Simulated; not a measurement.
LaN (zinc blende), relaxed with PBEsol (plane waves, PAW): a = b = c = 5.5466 Å, α = β = γ = 90.00°.

gap (eV): 1.07
ΔH_f (eV/atom): -1.28
B₀ by P(V) fit (GPa): 91.8
K_Hill (GPa): 91.8
G_Hill (GPa): 18.6
electron conductivity mass (mₑ): 0.39
Θ_D (K): 215

Problem. The same phase is relaxed and computed with r²SCAN in the same code. What are the cell and these values now?

Solution. a = b = c = 5.6045 Å, α = β = γ = 90.00°.

- gap (eV) = 1.51
- ΔH_f (eV/atom) = -1.43
- B₀ by P(V) fit (GPa) = 89.8
- K_Hill (GPa) = 89.9
- G_Hill (GPa) = 18.6
- electron conductivity mass (mₑ) = 0.40
- Θ_D (K) = 216

Typed or built starts, not in the databases checked: LaN, zinc blende. All cells were relaxed under the symmetry of their starts (and spin orders); stability against distortions was not tested throughout. Spin–orbit coupling is left out wherever it is not named.

Potentials: the earlier of the program's two PAW sets. The files were generated under PBE; for other functionals the program regenerates the frozen cores, and for LDA and PBEsol the local potential too.

The program is a plane-wave DFT code.

Formation energies count from the lowest solids of the elements computed at the same level, not from gases.
